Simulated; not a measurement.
InP in space group P4/nmm (No. 129; In on 2c, P on 2a) at seven volumes, DFT-PBE with PAW potentials, shape and atoms relaxed at each. One row is withheld.

| V (Å³/atom) | P (GPa) |
|---|---|
| 20.715 | 5.19 |
| 21.397 | 3.13 |
| 22.080 | 1.47 |
| 22.763 | 0.16 |
| 23.446 | -0.78 |
| 24.129 | ? |
| 24.812 | -1.87 |

Task: Fit the shown pressures and predict the withheld one.

Result: P = (3/2)B₀(x^(7/2) − x^(5/2))[1 + (3/4)(B′ − 4)(x − 1)] with x = (V₀/V)^(2/3). Least squares on the six rows gives V₀ = 22.888 Å³/atom, B₀ = 34.2 GPa, B′ = 8.93. At V = 24.129, x = 0.9654 and P = -1.42 GPa. The run itself gave -1.64 GPa.

A made-up cell: these elements were put on the sites of a structure type; neither database checked (COD, Materials Project) lists it. It is not the phase usual at ambient conditions (space group No. 216). The cell at 22.763 Å³/atom keeps a stress of up to 0.2 GPa. Symmetry was held in the PBE relaxation; its stability against distortions is not shown here. No dispersion correction was used.

Potentials: the later of the program's two PAW sets.
